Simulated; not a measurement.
C (A15 (β-W type), Pm-3n) at seven volumes, plane-wave PAW LDA, scaled uniformly. One row is withheld.

```
V (Å³/atom)  P (GPa)
-----------  -------
6.216          19.79
6.420          12.21
6.625           5.67
6.830           0.00
7.035              ?
7.240          -9.63
7.445         -13.58
```

Question: Fit the shown pressures and predict the withheld one.

Answer: Third-order Birch–Murnaghan: P = (3/2)B₀(x^(7/2) − x^(5/2))[1 + (3/4)(B′ − 4)(x − 1)] with x = (V₀/V)^(2/3). Least squares on the six rows gives V₀ = 6.827 Å³/atom, B₀ = 180.7 GPa, B′ = 3.30. At V = 7.035, x = 0.9802 and P = -5.16 GPa. The run itself gave -5.10 GPa.

The cell is a constructed one: a structure type filled with these elements; neither database checked (COD, Materials Project) lists it. It is not the phase usual at ambient conditions (space group No. 194, 227). The cell was relaxed with LDA under the symmetry of its start. At this level the phase is dynamically unstable (imaginary phonons).

Potentials: the earlier of the program's two PAW sets. The files were generated under PBE; for other functionals the program regenerates the frozen cores, and for LDA and PBEsol the local potential too.
